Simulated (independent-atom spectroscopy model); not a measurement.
Calculated thin-foil intensities (RBEB ionisation, xraylib yields and rates) for an ideal detector. Only a fixed set of main lines is modelled (Kα, Kβ; from Sc Lℓ, Lη, Lα, Lβ1-4,6,15, Lγ1-3; from Gd Mα and Mβ, which are rough), and Siegbahn partners within 80 eV are merged at their weighted mean. Lines under 0.5 % are left out. Conditions: 200 keV beam, spectrum up to 20 keV.

Question: Every element of the compound shows at least one peak. Which elements are present, and in what ratio?

```csv
energy (keV),relative intensity
0.525,100.0
0.677,32.3
1.686,2.3
1.740,47.9
1.762,0.84
1.836,1.3
1.922,57.7
1.996,24.6
2.068,3.7
2.347,0.50
3.954,0.99
4.465,25.7
4.827,11.5
4.897,4.5
5.157,4.1
5.531,1.9
5.804,1.0
14.933,32.1
16.734,5.2
17.013,0.71
```

In this model the signal per atom, relative to the largest, is 0.495 for the peak at 0.525, 0.560 for the peak at 0.677, 1.00 for the peak at 1.922, 0.830 for the peak at 1.740, 0.891 for the peak at 4.465.

Answer: BaY₂Si₂O₇F₂. Assignments: 0.525 O Kα1,2, 0.677 F Kα1,2, 1.686 Y Lℓ, 1.740 Si Kα1,2, 1.762 Y Lη, 1.836 Si Kβ1,3, 1.922 Y Lα1,2, 1.996 Y Lβ1, 2.068 Y Lβ3,4, 2.347 Y Lγ2,3, 3.954 Ba Lℓ, 4.465 Ba Lα1,2, 4.827 Ba Lβ1, 4.897 Ba Lβ3,4, 5.157 Ba Lβ2,15, 5.531 Ba Lγ1, 5.804 Ba Lγ2,3, 14.933 Y Kα1,2, 16.734 Y Kβ1,3, 17.013 Y Kβ2. Intensity over signal per atom gives O 100.0/0.495 ≈ 200, F 32.3/0.560 ≈ 58, Y 57.7/1.00 ≈ 58, Si 47.9/0.830 ≈ 58, Ba 25.7/0.891 ≈ 29, in the ratio 7 : 2 : 2 : 2 : 1.
